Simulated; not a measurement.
YN:
```
YN
1.0
    0.00000     2.44792     2.44792
    2.44792     0.00000     2.44792
    2.44792     2.44792     0.00000
Y N
1 1
Direct
  0.00000   0.00000   0.00000
  0.50000   0.50000   0.50000
```

Relaxed with r²SCAN. Special points in fractions of this cell's reciprocal vectors: Γ (0.000, 0.000, 0.000); X (0.500, 0.000, 0.500); U (0.625, 0.250, 0.625); K (0.375, 0.375, 0.750); L (0.500, 0.500, 0.500); W (0.500, 0.250, 0.750).

Problem. List the band energies nearest the valence-band maximum at these points for the unnamed program at the r²SCAN with spin–orbit coupling level (PAW).

Solution. In eV from the valence-band maximum; about four levels below and three above (degenerate sets whole), none deeper than 8.9 eV; points with the same levels are listed once.

```tsv
k	below	above
Γ	0.00 0.00 0.00 0.00	3.52 3.52 3.52 3.52
X	-0.46 -0.46 -0.37 -0.37	0.56 0.56 7.29 7.29
U	-1.62 -1.62 -1.35 -1.35	2.84 2.84 6.76 6.76
L	-2.30 -2.30 -2.30 -2.30	6.19 6.19 6.81 6.81
W	-1.61 -1.61 -1.49 -1.49	4.41 4.41 4.44 4.44
```

Space group Fm-3m (rock salt). The r²SCAN relaxation kept the symmetry of its start. No spin polarisation was allowed.

Potentials: the later of the program's two PAW sets.
